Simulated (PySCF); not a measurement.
A molecule has these computed properties:

| Quantity | Value |
|---|---|
| dipole moment (r2SCAN/def2-TZVP, PySCF; gas phase, geometry B3LYP-D3(BJ)/def2-SVP) | 2.12 D |
| dipole moment (PBE/def2-TZVP, PySCF; gas phase, geometry B3LYP-D3(BJ)/def2-SVP) | 2.11 D |
| orbital gap (PBE/def2-TZVP, PySCF; gas phase, geometry B3LYP-D3(BJ)/def2-SVP) | 3.45 eV |
| mean static polarisability (PBE/def2-TZVP, PySCF; gas phase, geometry B3LYP-D3(BJ)/def2-SVP) | 55.6 bohr³ |
| mean static polarisability (r2SCAN/def2-TZVP, PySCF; gas phase, geometry B3LYP-D3(BJ)/def2-SVP) | 54.7 bohr³ |
| highest occupied level (r2SCAN/def2-TZVP, PySCF; gas phase, geometry B3LYP-D3(BJ)/def2-SVP) | -5.53 eV |
| orbital gap (r2SCAN/def2-TZVP, PySCF; gas phase, geometry B3LYP-D3(BJ)/def2-SVP) | 3.79 eV |
| highest occupied level (PBE/def2-TZVP, PySCF; gas phase, geometry B3LYP-D3(BJ)/def2-SVP) | -5.37 eV |

Task: Which substance is it?
A) C2H7NSi (SMILES C1NC[SiH2]1)
B) C3H6BNO (SMILES CB(C)OC#N)
C) C3H4N2 (SMILES c1c[nH]cn1)
D) C4H5NO (SMILES C1=CN=COC1)

Result: D, C4H5NO (SMILES C1=CN=COC1). The tabulated values are for its planar-ring (Cs) geometry, which is not an energy minimum at B3LYP-D3(BJ)/def2-SVP. The others differ: C3H4N2 (SMILES c1c[nH]cn1) has dipole moment 3.69 D (PBE/def2-TZVP, PySCF; gas phase, geometry r2SCAN-D4/def2-SVP) and orbital gap 5.22 eV (PBE/def2-TZVP, PySCF; gas phase, geometry r2SCAN-D4/def2-SVP); C3H6BNO (SMILES CB(C)OC#N) has orbital gap 5.72 eV (PBE/def2-TZVP, PySCF) and highest occupied level -7.59 eV (PBE/def2-TZVP, PySCF); C2H7NSi (SMILES C1NC[SiH2]1) has dipole moment 1.00 D (PBE/def2-TZVP, PySCF; gas phase, geometry PBE-D3(BJ)/def2-SVP) and orbital gap 4.48 eV (PBE/def2-TZVP, PySCF; gas phase, geometry PBE-D3(BJ)/def2-SVP).
